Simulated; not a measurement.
## Does relaxation matter for the field gradients of Ge with indium replacing Ge?

Start: a supercell of Ge (diamond type, Fd-3m) built from a structure deposited in the COD, with all atoms left at the host's positions.

```cif
data_InGe53
_symmetry_space_group_name_H-M 'F-43m'
_symmetry_Int_Tables_number 216
_cell_length_a 16.9735
_cell_length_b 16.9735
_cell_length_c 16.9735
_cell_angle_alpha 90.000
_cell_angle_beta 90.000
_cell_angle_gamma 90.000
loop_
_atom_site_label
_atom_site_type_symbol
_atom_site_symmetry_multiplicity
_atom_site_Wyckoff_symbol
_atom_site_fract_x
_atom_site_fract_y
_atom_site_fract_z
In In 4 a 0.0000 0.0000 0.0000
Ge2 Ge 48 h 0.1667 0.0000 0.1667
Ge5 Ge 16 e 0.3333 0.8333 0.1667
Ge9 Ge 16 e 0.6667 0.6667 0.3333
Ge15 Ge 24 f 0.5000 0.6667 0.5000
Ge28 Ge 16 e 0.0833 0.9167 0.0833
Ge29 Ge 24 g 0.2500 0.9167 0.2500
Ge33 Ge 48 h 0.5833 0.7500 0.4167
Ge41 Ge 16 e 0.4167 0.5833 0.4167
Ge54 Ge 4 c 0.7500 0.2500 0.7500
```

One atom of each set is listed; the run and its k-mesh use a cell of 54 atoms with edges of 12.00, 12.00, 12.00 Å.

Computed with an electronic-structure code: DFT, PBE, plane waves and PAW, scalar-relativistic, 420 eV cutoff, Γ-centred 2×2×2 k-points, Fermi–Dirac smearing 0.01 eV, cell charge -1.

The largest force at the start is 1.2 eV/Å. Relaxing the ions at fixed cell moves them by 0.081 Å at most (atom 28, Ge) and 0.025 Å rms.

| site | moved (Å) | first shell before | first shell after | V_zz before (10²¹ V/m²) | η before |
| --- | --- | --- | --- | --- | --- |
| In | 0.000 | 4 Ge at 2.45 Å | 4 Ge at 2.53 Å | 0.00 | – |
| Ge2 | 0.022 | 4 Ge at 2.45 Å | 4 Ge at 2.42–2.45 Å | -1.63 | 0.42 |
| Ge5 | 0.004 | 4 Ge at 2.45 Å | 4 Ge at 2.45 Å | 0.36 | 0.00 |
| Ge9 | 0.006 | 4 Ge at 2.45 Å | 4 Ge at 2.45–2.46 Å | 0.29 | 0.00 |
| Ge15 | 0.005 | 4 Ge at 2.45 Å | 4 Ge at 2.45 Å | 0.12 | 0.68 |
| Ge28 | 0.081 | 1 In at 2.45 Å, 3 Ge at 2.45 Å | 3 Ge at 2.42 Å, 1 In at 2.53 Å | -8.96 | 0.00 |
| Ge29 | 0.009 | 4 Ge at 2.45 Å | 4 Ge at 2.42–2.45 Å | -0.96 | 1.00 |
| Ge33 | 0.011 | 4 Ge at 2.45 Å | 4 Ge at 2.45 Å | 0.41 | 0.87 |
| Ge41 | 0.000 | 4 Ge at 2.45 Å | 4 Ge at 2.45 Å | -0.097 | 0.00 |

**Question.** How do the gradients change?

**Answer.** 

| site | V_zz after | η after | change of V_zz |
| --- | --- | --- | --- |
| In | 0.00 | – | 0.00 |
| Ge2 | -2.09 | 0.71 | -0.46 |
| Ge5 | 0.21 | 0.00 | -0.15 |
| Ge9 | 0.16 | 0.00 | -0.13 |
| Ge15 | 0.27 | 0.85 | +0.15 |
| Ge28 | -7.73 | 0.00 | +1.23 |
| Ge29 | -1.59 | 0.91 | -0.63 |
| Ge33 | -0.38 | 0.67 | – |
| Ge41 | -0.053 | 0.00 | +0.04 |

The largest change of V_zz along a kept axis is on Ge28, from -8.96 to -7.73. In per cent, |V_zz| changes by -14 on Ge (all sites that start above 2). Where |V_zz| stays above 0.1 and the axes keep their order, η moves most on Ge2, from 0.42 to 0.71. On Ge33 the largest principal value lies along another axis in the second run, so the two V_zz can't be compared directly. Other sites without a gradient aren't listed.

The run isn't spin-polarised, and a state with spin may lie lower. The defect repeats with the cell of 54 atoms, so it feels its images: sites between two images don't show the values beside a lone defect, and zeros or small values of η there can come from the images' arrangement. A uniform background compensates the cell's charge. The defect cell has no gap above 0.1 eV on its mesh, so the values can hang on the smearing and the k-mesh. Without spin–orbit coupling (the program notes it for In) the gradients can shift by some per cent, and by up to a factor of two, as the program warns.
Before: The neighbours have not yet relaxed around the defect (largest force 1.2 eV/Å), so a real crystal will differ.
After: The relaxation keeps the site symmetry -43m of the start, so the impurity can't leave its site; a distortion that would localise the partly filled state isn't explored.

Of two timed runs behind this (inputs of 54 atoms), the shorter needed 72 s of wall time and the longer 3.1 min, on 4 threads of Arm Neoverse V2. Launch command: `dft run input.yaml --threads 4 --pin off --max-ram 8192MiB --backend cpu --events-out ev --progress --plain --runs-dir out`. The machines were shared with other jobs. The program was a development build.
